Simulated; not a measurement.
**KF with Ba replacing K: gradients before and after relaxing the atoms**

Start: a supercell of KF (rock salt type, Fm-3m) built from a computed structure from the Materials Project (it need not be an observed phase), with all atoms left at the host's positions.

```cif
data_K26BaF27
_symmetry_space_group_name_H-M 'Fm-3m'
_symmetry_Int_Tables_number 225
_cell_length_a 15.9265
_cell_length_b 15.9265
_cell_length_c 15.9265
_cell_angle_alpha 90.000
_cell_angle_beta 90.000
_cell_angle_gamma 90.000
loop_
_atom_site_label
_atom_site_type_symbol
_atom_site_symmetry_multiplicity
_atom_site_Wyckoff_symbol
_atom_site_fract_x
_atom_site_fract_y
_atom_site_fract_z
Ba Ba 4 a 0.0000 0.0000 0.0000
K2 K 48 h 0.1667 0.1667 0.0000
K5 K 32 f 0.3333 0.1667 0.1667
K15 K 24 e 0.5000 0.5000 0.3333
F28 F 32 f 0.1667 0.1667 0.1667
F30 F 24 e 0.5000 0.5000 0.1667
F32 F 48 i 0.5000 0.3333 0.3333
F41 F 4 b 0.5000 0.5000 0.5000
```

One atom of each set is listed; the run and its k-mesh use a cell of 54 atoms with edges of 11.26, 11.26, 11.26 Å.

Method: Kohn–Sham DFT, PBE, plane waves and PAW, scalar-relativistic, 420 eV cutoff, Γ-centred 2×2×2 k-points, Fermi–Dirac smearing 0.01 eV, cell charge +1.

The largest force at the start is 0.65 eV/Å. Relaxing the ions at fixed cell moves them by 0.084 Å at most (atom 30, F) and 0.046 Å rms.

| site | moved (Å) | first shell before | first shell after | V_zz before (10²¹ V/m²) | η before |
| --- | --- | --- | --- | --- | --- |
| Ba | 0.000 | 6 F at 2.65 Å | 6 F at 2.57 Å | 0.00 | – |
| K2 | 0.075 | 6 F at 2.65 Å | 6 F at 2.61–2.71 Å | 0.64 | 0.58 |
| K5 | 0.004 | 6 F at 2.65 Å | 6 F at 2.66–2.67 Å | -0.066 | 0.00 |
| K15 | 0.010 | 6 F at 2.65 Å | 6 F at 2.64–2.75 Å | 0.42 | 0.00 |
| F28 | 0.024 | 6 K at 2.65 Å | 6 K at 2.64–2.67 Å | 0.29 | 0.00 |
| F30 | 0.084 | 5 K at 2.65 Å, 1 Ba at 2.65 Å | 1 Ba at 2.57 Å, 5 K at 2.71–2.75 Å | 0.71 | 0.00 |
| F32 | 0.008 | 6 K at 2.65 Å | 6 K at 2.61–2.66 Å | 0.23 | 0.72 |

Problem. How do the gradients change?

Solution. 

```csv
site,V_zz after,η after,change of V_zz
Ba,0.00,–,0.00
K2,-0.50,0.52,–
K5,-0.049,0.00,+0.02
K15,0.66,0.00,+0.24
F28,0.080,0.00,-0.21
F30,-0.066,0.00,-0.77
F32,-0.068,0.15,–
```

The largest change of V_zz along a kept axis is on F30, from 0.71 to -0.066. V_zz changes sign on F30 (same axis). On K2, F32 the largest principal value lies along another axis in the second run, so the two V_zz can't be compared directly. Other sites without a gradient aren't listed.

The defect repeats with the cell of 54 atoms, so it feels its images: sites between two images don't show the values beside a lone defect, and zeros or small values of η there can come from the images' arrangement. A uniform background compensates the cell's charge. Without spin–orbit coupling (the program notes it for Ba) the gradients can shift by some per cent, and by up to a factor of two, as the program warns.
Before: The neighbours have not yet relaxed around the defect (largest force 0.65 eV/Å), so a real crystal will differ.
After: The relaxation keeps the site symmetry m-3m of the start, so the impurity can't leave its site; a start off the site could end lower.

Time and hardware: of two timed runs behind this (inputs of 54 atoms), the shorter took 58 s of wall time and the longer 3 min, on one thread of Intel Xeon Platinum 8488C (Sapphire Rapids). Launch command: `dft run input.yaml --threads 1 --pin off --max-ram 3072MiB --backend cpu --events-out ev --progress --plain --runs-dir out`. The machines were shared, and the program was a development build.
